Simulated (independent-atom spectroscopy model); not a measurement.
**X-ray reflectivity of WSe₂ / InP**

Model calculation of the specular X-ray reflectivity by Parratt recursion with Névot-Croce roughness and Henke factors; no beam divergence or background; θ is the grazing angle of incidence, not 2θ. Photon energy 17479.3 eV; layers from the top.

| layer | density (g/cm³) | thickness (nm) | roughness of its top (nm) |
| --- | --- | --- | --- |
| WSe₂ | 8.39 | 1.59 | 0.53 |
| InP | 4.81 | substrate | 0.53 |

(θ (°), log₁₀ R): (0.100, -0.05), (0.150, -0.73), (0.200, -1.45), (0.250, -1.85), (0.300, -2.14), (0.350, -2.38), (0.400, -2.60), (0.450, -2.81), (0.500, -3.01), (0.550, -3.21), (0.600, -3.41), (0.650, -3.62), (0.700, -3.83), (0.750, -4.05), (0.800, -4.28), (0.850, -4.51), (0.900, -4.76), (0.950, -5.02), (1.000, -5.30), (1.050, -5.59), (1.100, -5.89), (1.150, -6.21), (1.200, -6.52), (1.250, -6.82), (1.300, -7.07), (1.350, -7.27), (1.400, -7.43), (1.450, -7.56), (1.500, -7.68), (1.550, -7.82), (1.600, -7.97), (1.650, -8.14), (1.700, -8.33), (1.750, -8.53), (1.800, -8.75), (1.850, -8.98)

The reflectivity stays below one half from 0.15° on. Away from its ends the grid shows no minima deeper than 0.02 in log₁₀ R, and log₁₀ R is -9.0 at 1.85°.
